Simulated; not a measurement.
Bi2Se3 in space group R-3m (No. 166; Bi on 6c, Se on 3a, Se on 6c) at seven volumes, LDA in a plane-wave PAW code, shape and atoms relaxed at each. One row is withheld.

| V (Å³/atom) | P (GPa) |
|---|---|
| 24.718 | 5.94 |
| 25.532 | 3.48 |
| 26.347 | 1.53 |
| 27.162 | 0.00 |
| 27.977 | -1.09 |
| 28.792 | -1.60 |
| 29.607 | ? |

Question: Fit the shown pressures and predict the withheld one.

Answer: P = (3/2)B₀(x^(7/2) − x^(5/2))[1 + (3/4)(B′ − 4)(x − 1)] with x = (V₀/V)^(2/3). Least squares on the six rows gives V₀ = 27.195 Å³/atom, B₀ = 39.9 GPa, B′ = 10.07. At V = 29.607, x = 0.9449 and P = -2.14 GPa. The run itself gave -1.70 GPa.

Symmetry was held in the LDA relaxation. A crystal of weakly bound layers computed without a dispersion correction: the cell and the soft elastic constants depend strongly on that. Spin–orbit coupling is left out wherever it is not named.

Potentials: the earlier of the program's two PAW sets. The files were generated under PBE; for other functionals the program regenerates the frozen cores, and for LDA and PBEsol the local potential too.
